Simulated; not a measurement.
A run. Input:

Input:
```yaml
crystal:
  lattice:
    - [3.7091950244, 0.0, 0.0]
    - [-1.8545975122, 3.2122571187, 0.0]
    - [0.0, 0.0, 33.0]
  periodic: [true, true, false]
  atoms:
    - { symbol: Se, position: [0.6666666667, 0.3333333333, 0.5475163064] }
    - { symbol: Zr, position: [0.0, 0.0, 0.5] }
    - { symbol: Se, position: [0.3333333333, 0.6666666667, 0.4524836936] }
kpoints:
  mp_grid: { grid: [12, 12, 1] }
basis: { xc_grid: 2 }
hamiltonian:
  xc: lda
  pseudopotentials: { kind: paw }
scf:
  occupations: { method: gaussian, width: 0.01 }
relax:
  f_tol: 0.002
  max_steps: 80
  cell: { stress_2d_tol: 0.01 }
output:
  eigenvalues: true
```

Output (shortened):

```
Pseudopotential: Se, paw, valence charge 16
Pseudopotential: Zr, paw, valence charge 12
Functional definition: SPW92
Crystal: 3 atoms, lattice volume = 393.191 Å³
Basis set: ecut = 420 eV, 7719 PW (Γ), exchange–correlation on 50×50×450 points (8 copies of the dense FFT grid, shifted against one another)
Bands: 27, of which v1, the nominal top of the filled ones, is band 22 counted from 1 (21 counted from 0)
Symmetry: 12 space group operations
Space group: P-3m1 (ITA 164), of the structure as read, at distance tolerance 7.3e-5 Å
k-points: 19 of 144
SCF iter   1: F=—  HF=-14847.859701 eV  |F-HF|=—  |Δ(HF+E_count)|=         —  Δρ=2.03e-3  dr2=7.27e-3  ethr=1.77e-3  ⟨swp⟩=13.2  Hψ=3165  notcnv=0
preconditioner: auto → Resta (q_TF=auto, 1.894 Å⁻¹)
SCF iter   2: F=—  HF=-14847.853388 eV  |F-HF|=—  |Δ(HF+E_count)|=   6.31e-3  Δρ=1.11e-3  dr2=3.11e-3  ethr=1.65e-5  ⟨swp⟩=4.3  Hψ=1568  notcnv=0  defer=19
SCF iter   3: F=—  HF=-14847.853559 eV  |F-HF|=—  |Δ(HF+E_count)|=   1.71e-4  Δρ=5.48e-4  dr2=2.17e-3  ethr=7.06e-6  ⟨swp⟩=2.9  Hψ=781  notcnv=0  defer=19
SCF iter   4: F=—  HF=-14847.853427 eV  |F-HF|=—  |Δ(HF+E_count)|=   1.32e-4  Δρ=7.60e-5  dr2=2.25e-5  ethr=4.93e-6  ⟨swp⟩=3.1  Hψ=798  notcnv=0  defer=19
SCF iter   5: F=—  HF=-14847.853418 eV  |F-HF|=—  |Δ(HF+E_count)|=   9.09e-6  Δρ=2.59e-5  dr2=2.23e-6  ethr=5.12e-8  ⟨swp⟩=3.1  Hψ=1050  notcnv=0  defer=19
SCF iter   6: F=—  HF=-14847.853419 eV  |F-HF|=—  |Δ(HF+E_count)|=   1.12e-6  Δρ=8.43e-6  dr2=5.13e-7  ethr=5.07e-9  ⟨swp⟩=2.9  Hψ=1118  notcnv=0  defer=19
SCF iter   7: F=-14847.853420 eV  HF=-14847.853419 eV  |F-HF|=1.87e-7  |Δ(HF+E_count)|=   1.51e-8  Δρ=2.50e-6  dr2=3.51e-8  ethr=2.27e-10  ⟨swp⟩=12.8  Hψ=3007  notcnv=0
SCF 1 converged in 7 iterations: F = -14847.853420 eV  dr2 = 3.51e-8
relax step   1: F+E_penalty+E_count = -14847.85341957 eV  Δ(F+E_penalty+E_count) = +0.000e0 eV  max|allowed force component| = 1.742e-3 eV/Å  Δτ_max = 0.0000 Å  P = -0.011 N/m  Ω = 393.191 Å³  fix = [c, alpha, beta]  reactions: c +0.000 N/m  (7 SCF iters, dr2 …
Crystal: 3 atoms, lattice volume = 393.042 Å³
iter 1 solved again at ethr=4.00e-9 eV; its pass at ethr=3.10e-3 eV (dr2=1.76e-6 eV) is discarded
SCF iter   1: F=—  HF=-14847.853425 eV  |F-HF|=—  |Δ(HF+E_count)|=         —  Δρ=1.74e-5  dr2=1.45e-6  ethr=4.00e-9  ⟨swp⟩=4.0  Hψ=3213  notcnv=0
preconditioner: auto → Resta (q_TF=auto, 1.894 Å⁻¹)
SCF iter   2: F=—  HF=-14847.853425 eV  |F-HF|=—  |Δ(HF+E_count)|=   1.84e-7  Δρ=9.23e-6  dr2=5.91e-7  ethr=3.30e-9  ⟨swp⟩=2.7  Hψ=701  notcnv=0
SCF iter   3: F=—  HF=-14847.853425 eV  |F-HF|=—  |Δ(HF+E_count)|=   7.14e-8  Δρ=5.55e-6  dr2=1.70e-7  ethr=1.34e-9  ⟨swp⟩=3.0  Hψ=770  notcnv=0
SCF iter   4: F=—  HF=-14847.853425 eV  |F-HF|=—  |Δ(HF+E_count)|=   2.57e-8  Δρ=2.07e-6  dr2=2.23e-8  ethr=3.87e-10  ⟨swp⟩=1.9  Hψ=669  notcnv=0
SCF iter   5: F=—  HF=-14847.853425 eV  |F-HF|=—  |Δ(HF+E_count)|=  5.28e-11  Δρ=3.20e-7  dr2=3.56e-10  ethr=5.07e-11  ⟨swp⟩=2.9  Hψ=825  notcnv=0
SCF iter   6: F=-14847.853425 eV  HF=-14847.853425 eV  |F-HF|=2.00e-10  |Δ(HF+E_count)|=   1.06e-9  Δρ=6.28e-8  dr2=1.59e-11  ethr=1.00e-12  ⟨swp⟩=8.2  Hψ=2566  notcnv=0
SCF 2 converged in 6 iterations: F = -14847.853425 eV  dr2 = 1.59e-11
relax step   2: F+E_penalty+E_count = -14847.85342521 eV  Δ(F+E_penalty+E_count) = -5.633e-6 eV  max|allowed force component| = 4.446e-3 eV/Å  Δτ_max = 0.0009 Å  P = -0.009 N/m  Ω = 393.042 Å³  energy of the carried Pulay correction = +5.176e-6 eV  fix = [c, …
Crystal: 3 atoms, lattice volume = 393.074 Å³
iter 1 solved again at ethr=1.81e-9 eV; its pass at ethr=3.10e-3 eV (dr2=7.96e-7 eV) is discarded
SCF iter   1: F=—  HF=-14847.853426 eV  |F-HF|=—  |Δ(HF+E_count)|=         —  Δρ=8.88e-6  dr2=7.61e-7  ethr=1.81e-9  ⟨swp⟩=3.0  Hψ=2822  notcnv=0
preconditioner: auto → Resta (q_TF=auto, 1.894 Å⁻¹)
SCF iter   2: F=—  HF=-14847.853426 eV  |F-HF|=—  |Δ(HF+E_count)|=   6.85e-8  Δρ=6.19e-6  dr2=4.28e-7  ethr=1.73e-9  ⟨swp⟩=3.0  Hψ=718  notcnv=0
SCF iter   3: F=—  HF=-14847.853426 eV  |F-HF|=—  |Δ(HF+E_count)|=   7.35e-8  Δρ=2.76e-6  dr2=2.88e-8  ethr=9.73e-10  ⟨swp⟩=2.7  Hψ=707  notcnv=0
SCF iter   4: F=—  HF=-14847.853426 eV  |F-HF|=—  |Δ(HF+E_count)|=   3.47e-9  Δρ=5.93e-7  dr2=3.14e-9  ethr=6.54e-11  ⟨swp⟩=3.3  Hψ=881  notcnv=0
SCF iter   5: F=-14847.853426 eV  HF=-14847.853426 eV  |F-HF|=1.99e-9  |Δ(HF+E_count)|=   2.56e-9  Δρ=1.43e-7  dr2=8.75e-11  ethr=2.81e-12  ⟨swp⟩=8.2  Hψ=2520  notcnv=0
SCF 3 converged in 5 iterations: F = -14847.853426 eV  dr2 = 8.75e-11
relax step   3: F+E_penalty+E_count = -14847.85342587 eV  Δ(F+E_penalty+E_count) = -6.671e-7 eV  max|allowed force component| = 6.503e-4 eV/Å  Δτ_max = 0.0004 Å  P = -0.004 N/m  Ω = 393.074 Å³  energy of the carried Pulay correction = +4.081e-6 eV  fix = [c, …
Crystal: 3 atoms, lattice volume = 393.074 Å³
iter 1 solved again at ethr=7.07e-7 eV; its pass at ethr=3.10e-3 eV (dr2=3.11e-4 eV) is discarded
SCF iter   1: F=—  HF=-14847.853440 eV  |F-HF|=—  |Δ(HF+E_count)|=         —  Δρ=1.20e-6  dr2=6.24e-9  ethr=7.07e-7  ⟨swp⟩=5.7  Hψ=5124  notcnv=0
preconditioner: auto → Resta (q_TF=auto, 1.894 Å⁻¹)
SCF iter   2: F=—  HF=-14847.853422 eV  |F-HF|=—  |Δ(HF+E_count)|=   1.74e-5  Δρ=8.11e-7  dr2=8.02e-9  ethr=1.42e-11  ⟨swp⟩=6.3  Hψ=1874  notcnv=0
SCF iter   3: F=—  HF=-14847.853422 eV  |F-HF|=—  |Δ(HF+E_count)|=  7.06e-10  Δρ=5.27e-7  dr2=1.02e-9  ethr=1.42e-11  ⟨swp⟩=2.2  Hψ=644  notcnv=0
SCF iter   4: F=—  HF=-14847.853422 eV  |F-HF|=—  |Δ(HF+E_count)|=  1.35e-10  Δρ=3.77e-7  dr2=7.06e-10  ethr=2.33e-12  ⟨swp⟩=2.1  Hψ=656  notcnv=0
SCF iter   5: F=—  HF=-14847.853422 eV  |F-HF|=—  |Δ(HF+E_count)|=  5.11e-10  Δρ=1.01e-7  dr2=1.92e-11  ethr=1.61e-12  ⟨swp⟩=2.2  Hψ=683  notcnv=0
SCF iter   6: F=—  HF=-14847.853422 eV  |F-HF|=—  |Δ(HF+E_count)|=  8.55e-11  Δρ=1.68e-8  dr2=6.92e-13  ethr=1.00e-12  ⟨swp⟩=8.1  Hψ=3458  notcnv=0
SCF iter   7: F=-14847.853422 eV  HF=-14847.853422 eV  |F-HF|=8.19e-11  |Δ(HF+E_count)|=  1.27e-11  Δρ=5.39e-9  dr2=4.11e-14  ethr=1.00e-12  ⟨swp⟩=5.9  Hψ=2005  notcnv=0
SCF 4 converged in 7 iterations: F = -14847.853422 eV  dr2 = 4.11e-14
relax step   4: F+E_penalty+E_count = -14847.85342245 eV  Δ(F+E_penalty+E_count) = +3.419e-6 eV  max|allowed force component| = 6.499e-4 eV/Å  Δτ_max = 0.0000 Å  P = -0.004 N/m  Ω = 393.074 Å³  fix = [c, alpha, beta]  reactions: c  0.000 N/m  stress off …
basis re-selected at this cell: Δ(F+E_penalty+E_count) = +3.419e-6 eV, ΔP =  0.000 N/m vs the last step
the relaxation is at rest under the 12 symmetry operations that the run kept from its start: a minimum is not shown …
SCF converged after 7 iterations
Free energy (F): -14847.853422 eV
Harris-Foulkes:  -14847.853422 eV  (|F-HF|=8.19e-11)
Internal energy: -14847.853422 eV  (E = F + TS)
E sigma→0 (E₀):  -14847.853422 eV
Fermi energy:    -5.526084 eV
--- Per-component energies (eV) ---
  E_band       = -1534.369672
  E_kinetic    = 573.938207
  E_local      = -102798.875040  (includes V_loc(G=0)·N_el)
  E_nonlocal   = -1096.827999
  E_hartree    = 50915.550585
  E_xc         = -369.147438
  E_vxc        = -389.470442  (∫ρ·V_xc dr)
  E_paw        = -6501.698608  (= ΣΔE_a)
  E_vpaw       = 345.765621  (= ΣTr[D̂ρ^β])
  E_aug_tail   = -0.001185  (compensation charges beyond the density's cutoff)
  E_ewald      = 44424.402930
  E_core_change = 4.805125  (= ΣΔE_core)
  E_smearing   =  0.000000  (= −TS)
  E_closure    =  0.000000  (closes the sum)
  Σ components = -14847.853422   (vs F -14847.853422, Δ=0.00e0)
  [band-id]    e_kinetic+e_local+e_nonlocal+2·e_hartree+e_vxc+e_vpaw+e_augmentation_tail = -1534.369667   (vs E_band -1534.369672, Δ=4.46e-6)
--- Forces (eV/Å), atoms counted from 1 ---
  atom   1  Se     0.00000000     0.00000000    -0.00064992
  atom   2  Zr     0.00000000     0.00000000     0.00000000
  atom   3  Se     0.00000000     0.00000000     0.00064992
  max |Σ_I F_I| component: 0.0 eV/Å
--- 2D stress c σ (N/m, compression-positive) ---
       -0.004080       0.000000       0.000000
        0.000000      -0.004080       0.000000
        0.000000       0.000000       0.000000
  P = ½ c Tr σ = -0.0041 N/m
--- Band table (eV; the first three rows and the last of 19) ---
  k-point 0: bands = ["-54.8727", "-52.7749", "-52.7749", "-52.7746", "-52.7746", "-52.7671", "-52.7671", "-52.7668", "-52.7668", "-52.7657", "-52.7655", "-33.0078", "-32.8685", "-32.8685", "-18.9523", "-17.9809", "-10.0291", "-8.3165", "-8.3165", "-7.0137", …
  k-point 1: bands = ["-54.8718", "-52.7748", "-52.7746", "-52.7746", "-52.7745", "-52.7671", "-52.7670", "-52.7668", "-52.7667", "-52.7657", "-52.7655", "-33.0038", "-32.8852", "-32.8720", "-18.8836", "-17.9788", "-9.9332", "-8.5596", "-8.2782", "-6.7859", …
  k-point 2: bands = ["-54.8693", "-52.7748", "-52.7747", "-52.7745", "-52.7737", "-52.7671", "-52.7670", "-52.7668", "-52.7667", "-52.7656", "-52.7654", "-32.9929", "-32.9301", "-32.8816", "-18.6917", "-17.9717", "-9.6686", "-8.9535", "-8.1906", "-7.4178", …
  k-point 18: bands = ["-54.8576", "-52.7747", "-52.7745", "-52.7745", "-52.7697", "-52.7668", "-52.7668", "-52.7667", "-52.7665", "-52.7651", "-52.7651", "-33.0341", "-33.0341", "-32.9395", "-17.7811", "-17.7811", "-9.3926", "-9.3926", "-9.3412", "-7.9518", …
--- Relaxed structure (3 steps of the walk, 3 accepted, 1 SCFs on fresh bases) ---
  F+E_penalty+E_count = -14847.85342245 eV   max|allowed force component| = 6.499e-4 eV/Å   (the final SCF, on the basis selected at the relaxed cell)
  cell:  # Å, volume = 393.0736 Å³
    - [3.7086396832276844, 0.0, 1.7719318800126738e-128]
    - [-1.8543198416138422, 3.2117761791582478, 7.841687563434948e-128]
    - [1.5764539652392714e-127, 8.966049571062007e-127, 33.0]
  atoms:
    - { symbol: Se, position: [0.6666666666666667, 0.33333333333333337, 0.5475308017981948] }
    - { symbol: Zr, position: [0.0, 0.0, 0.49999999999999994] }
    - { symbol: Se, position: [0.33333333333333337, 0.6666666666666667, 0.4524691982018052] }
```

Cost: about 50 core-seconds (a rough figure) on shared cores.

The layer was cut from a bulk entry of the Materials Project (measured or hypothetical); whether that bulk phase is the ambient one, and whether the layer has been isolated, was not checked. The cell was relaxed with LDA under the symmetry of its start; its stability against distortions is not shown here. The run is not spin-polarised. Scalar-relativistic: spin–orbit coupling is off unless named, which matters more the heavier the elements.

Potentials: the later of the program's two PAW sets.

The program is a plane-wave DFT code.
